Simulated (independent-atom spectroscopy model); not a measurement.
Simulated ion backscattering from a thin film (Rutherford cross sections with L'Ecuyer screening, mean atomic weights, no energy loss or resonances); ideal resolution, and atoms about as light as the ion give no peak. Conditions: 2 MeV ⁴He ions, scattering angle 170°.

Q: Every element of the compound shows at least one peak. Which elements are present, and in what ratio?

```
energy (keV)  relative intensity
         147                 1.3
         505                 4.6
         725                64.0
        1194                35.3
        1497               100.0
```

In this model the signal per atom, relative to the largest, is 0.00657 for the peak at 147, 0.0463 for the peak at 505, 0.0914 for the peak at 725, 0.353 for the peak at 1194, 1.00 for the peak at 1497.

A: Li₂MnPCO₇. Assignments: 147 Li, 505 C, 725 O, 1194 P, 1497 Mn. Intensity over signal per atom gives Li 1.3/0.00657 ≈ 200, C 4.6/0.0463 ≈ 100, O 64.0/0.0914 ≈ 700, P 35.3/0.353 ≈ 100, Mn 100.0/1.00 ≈ 100, in the ratio 2 : 1 : 7 : 1 : 1.
